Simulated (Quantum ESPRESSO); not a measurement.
# Quadrupole interaction in KP(HO₂)₂

```yaml
crystal:
  lattice:
    - [0.00000, 5.25284, 3.44148]
    - [5.23979, 0.00000, 3.44148]
    - [5.23979, 5.25284, 0.00000]
  atoms:
    - { symbol: K, position: [0.75166, 0.75166, 0.24834] }
    - { symbol: K, position: [0.00166, 0.00166, 0.49834] }
    - { symbol: H, position: [0.84217, 0.39871, 0.72969] }
    - { symbol: H, position: [0.39871, 0.84217, 0.02943] }
    - { symbol: H, position: [0.22057, 0.52031, 0.85129] }
    - { symbol: H, position: [0.52031, 0.22057, 0.40783] }
    - { symbol: P, position: [0.23449, 0.23449, 0.76551] }
    - { symbol: P, position: [0.48449, 0.48449, 0.01551] }
    - { symbol: O, position: [0.21715, 0.51829, 0.04963] }
    - { symbol: O, position: [0.51829, 0.21715, 0.21493] }
    - { symbol: O, position: [0.03507, 0.20037, 0.73171] }
    - { symbol: O, position: [0.20037, 0.03507, 0.03285] }
    - { symbol: O, position: [0.54090, 0.70354, 0.02664] }
    - { symbol: O, position: [0.70354, 0.54090, 0.72892] }
    - { symbol: O, position: [0.52108, 0.22336, 0.54646] }
    - { symbol: O, position: [0.22336, 0.52108, 0.70910] }
```
The geometry is a computed Materials Project entry, not a measured one. It is KP(HO2)2 in Fdd2; whether this form has been observed was not checked. Stability against distortions was not tested. Forces on the atoms reach 0.89 eV/Å at this level.

Computed: field gradients by PBE PAW (JTH datasets; density from pw.x of a modified build of Quantum ESPRESSO, gradients reconstructed from it by a script), 30 Ha, k-mesh 5×5×5 through Γ.

| site | site symmetry | Vzz (a.u.) | η_Q | ∣C_Q∣ (MHz) |
|---|---|---|---|---|
| K (atoms 1, 2) | 2 | -0.113 | 0.67 | 1.56 (³⁹K) |
| H (atoms 3, 4, 5, 6) | 1 | 0.181 | 0.12 | 0.12 (²H) |
| P (atoms 7, 8) | 2 | -0.408 | 0.52 | – |
| O1 (atoms 9, 10, 11, 12) | 1 | 0.801 | 0.33 | 4.82 (¹⁷O) |
| O2 (atoms 13, 14, 15, 16) | 1 | 1.050 | 0.77 | 6.32 (¹⁷O) |

Quadrupole moments taken as inputs (sizes, barn, from the tables of PySCF and pymatgen): ³⁹K 0.0585, ²H 0.00286, ¹⁷O 0.0256.

Convention: |Vzz| is the largest principal value, η_Q = (Vxx − Vyy)/Vzz, |C_Q| = |eQVzz/h|. Cores are frozen. Against all-electron runs on small test molecules, this scheme's |Vzz| missed by +10 % on K, −3 to +1 % on H, −2 to +6 % on O. P had no test against all-electron runs. The structure is static (0 K, no zero-point motion).
